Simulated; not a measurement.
Crystals of one structure type (rock salt), relaxed and computed with an electronic-structure code at the LDA level (PAW).

```json
[
 {"crystal": "ZrN", "a (Å)": "4.525", "ΔH_f (eV/atom)": "-2.11", "Θ_D (K)": "691", "B₀ by P(V) fit (GPa)": "284", "G_Hill (GPa)": "169", "K_Hill (GPa)": "284"},
 {"crystal": "NbN", "a (Å)": "4.356", "ΔH_f (eV/atom)": "-1.34", "Θ_D (K)": "644", "B₀ by P(V) fit (GPa)": "350", "G_Hill (GPa)": "152", "K_Hill (GPa)": "350"},
 {"crystal": "HfN", "a (Å)": "4.468", "ΔH_f (eV/atom)": "-2.07", "Θ_D (K)": "519", "B₀ by P(V) fit (GPa)": "301", "G_Hill (GPa)": "176", "K_Hill (GPa)": "302"},
 {"crystal": "TaN", "a (Å)": "[?]", "ΔH_f (eV/atom)": "[?]", "Θ_D (K)": "[?]", "B₀ by P(V) fit (GPa)": "[?]", "G_Hill (GPa)": "[?]", "K_Hill (GPa)": "[?]"}
]
```

**Question.** Some entries are withheld; supply them.

**Answer.** 
- TaN, a (Å): 4.348
- TaN, ΔH_f (eV/atom): -1.22
- TaN, Θ_D (K): 464
- TaN, B₀ by P(V) fit (GPa): 375
- TaN, G_Hill (GPa): 144
- TaN, K_Hill (GPa): 376

All cells were relaxed under the symmetry of their starts (and spin orders); stability against distortions was not tested throughout. Rows with no word on spin ran without spin polarisation. Scalar-relativistic: spin–orbit coupling is off unless named, which matters more the heavier the elements.

Potentials: the later of the program's two PAW sets.

Formation energies count from the lowest solids of the elements computed at the same level, not from gases.
